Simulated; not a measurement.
Problem. OsO2 (rutile, P4_2/mnm) is relaxed with the unnamed program at the LDA level (PAW). What lattice parameters of the conventional cell result?

Solution. a = 4.419 Å, c = 3.164 Å.

Problem. Give the free coordinates with the occupied sites.

Solution. In one choice of origin and axes:

| atom | site | symmetry | x | y | z |
|---|---|---|---|---|---|
| Os | 2a | m.mm | 0.0000 | 0.0000 | 0.0000 |
| O | 4f | m.2m | 0.3091 | 0.3091 | 0.0000 |

Problem. Is it a metal or does it have a gap at this level?

Solution. No gap at this level.

The first step of the workflow began from a Materials Project structure, measured or hypothetical; the Crystallography Open Database files this formula in space group No. 136, but the cells were not matched. Its standing as an ambient phase is unchecked. The cell was relaxed with LDA under the symmetry of its start; of distortions, only those at the zone centre were tested. The run is not spin-polarised. Spin–orbit coupling is left out wherever it is not named.

Potentials: the later of the program's two PAW sets.
